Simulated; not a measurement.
Q: Monolayer AlFe3Te2 (Fe3GeTe2-type, P-6m2 in the vacuum cell, 6 atoms) is relaxed with DFT-PBE with PAW potentials. What in-plane lattice and thickness result?

A: a = 4.069 Å; 5.04 Å between the outermost nuclei.

Electronic character: metallic. Work function: 4.32 eV. Magnetic order: ferromagnetic. Net moment: 0.98 μB per atom.

The layer was typed in or built on a layer type; whether it exists free-standing was not checked. The PBE relaxation kept the symmetry of its start; its stability against distortions is not shown here. Spin order of the final state: ferromagnetic, not a proven ground state. No Hubbard U is applied. Spin–orbit coupling is left out wherever it is not named.

Potentials: the later of the program's two PAW sets.
